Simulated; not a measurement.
Relaxed TiO2 (anatase):

```xyz
6
Lattice="-1.8849 1.8849 4.7777 1.8849 -1.8849 4.7777 1.8849 1.8849 -4.7777" Properties=species:S:1:pos:R:3 pbc="T T T"
Ti     0.0000     0.0000     4.7777
Ti     1.8849     0.0000     2.3889
O      0.0000     0.0000     2.7953
O      1.8849     0.0000     0.4064
O      1.8849     0.0000     4.3713
O      0.0000     0.0000     6.7602
```

Scan: atom 1 (Ti, nearest neighbour O at 1.928 Å; its periodic images, 3.77 Å or more away, move with it) is displaced along Cartesian [111], direction (0.577, 0.577, 0.577) in Cartesian axes, by s. The other atoms stay.

All values below come from PBEsol (plane waves to 420 eV, PAW, scalar-relativistic). k mesh 10×10×10 (Γ-centred), Fermi-Dirac smearing 0.05 eV. Energies are smeared free energies. Left out: 4 of 11 points, with atoms too close for the PAW data. The PAW data are the program's earlier set. TiO2 is run without spin polarisation. TiO2 was relaxed with its symmetry unable to fall. The zero of ΔE is the undisplaced structure.

The scan covers s from -0.348 to 0.348 Å in 7 points.

**Question.** Is the energy the same for equal positive and negative displacements?

**Answer.** Even: the same for both signs. With its periodic images moving along, the atom's site symmetry in this cell is -4m2.

**Question.** What is the energy change at s = 0.348 Å?

**Answer.** 671 meV/cell.

**Question.** What force acts on the atom along the line at s = -0.348 Å?

**Answer.** 4.70 eV/Å.

**Question.** What is the force constant k = d²E/ds² of this move at s = 0?

**Answer.** 8.05 eV/Å².

(A displaced cell: forces are minus the slopes of the energy, force constants its curvatures, and phonons follow from these.)
